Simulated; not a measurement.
Cu (space group P6_3/mmc)

```yaml
crystal:
  lattice:
    - [2.51501, 0.00000, 0.00000]
    - [-1.25750, 2.17806, 0.00000]
    - [0.00000, 0.00000, 8.26266]
  atoms:
    - { symbol: Cu, position: [0.00000, 0.00000, 0.00000] }
    - { symbol: Cu, position: [0.00000, 0.00000, 0.50000] }
    - { symbol: Cu, position: [0.33333, 0.66667, 0.25000] }
    - { symbol: Cu, position: [0.66667, 0.33333, 0.75000] }
```

This relaxed cell (volume V₀) is scaled evenly in all directions, its shape held. Symmetry pins the atoms to their sites.

Calculation: PBEsol (plane waves to 420 eV, PAW, scalar-relativistic). k mesh 21×21×6 (Γ-centred), Fermi-Dirac smearing 0.05 eV. The energy includes the smearing's −TS. Compression counts positive. With the shape held, the modulus is that of even scaling; a crystal free to change shape is softer. Cu is run without spin polarisation. Cu was relaxed with its symmetry unable to fall. This structure of Cu comes from the Materials Project and wasn't matched to a measured cell, so whether it has been observed is unchecked; the measured ambient cells at hand have space group No. 225. The zero of ΔE is the relaxed starting cell. The last digit holds for this mesh only.

| V (Å³/atom) | ΔE (meV/atom) |
|---|---|
| 9.505 | withheld |
| 9.958 | 109.9 |
| 10.410 | 44.7 |
| 10.863 | 10.3 |
| 11.315 | 0.0 |
| 11.768 | 8.8 |
| 12.221 | 32.5 |
| 12.673 | 67.9 |
| 13.126 | 112.5 |

**Question.** Fit a third-order Birch-Murnaghan form (E₀, V₀, B₀, B₀′ free) to the given rows and predict ΔE at V = 9.505.

**Answer.** Least squares on the 8 given rows: ΔE = E₀ + (9V₀B₀/16)·y²·[2 + (B₀′ − 4)y], y = (V₀/V)^(2/3) − 1, with V₀ = 11.315 Å³/atom, B₀ = 167.4 GPa (160.2 GPa = 1 eV/Å³; the term in eV is multiplied by 1000), B₀′ = 5.02, E₀ = 0.03 meV/atom; root-mean-square residual 0.03 meV/atom. At 9.505 the fit gives 214.7 meV/atom; the calculation gives 214.2 meV/atom, so the extrapolation is off by 0.5 (+0.2 %). For the pressure the fit gives 45.3 GPa against the computed 45.0 GPa.

(A scan under strain: stresses follow from slopes of the energy per volume, elastic moduli from its curvatures.)
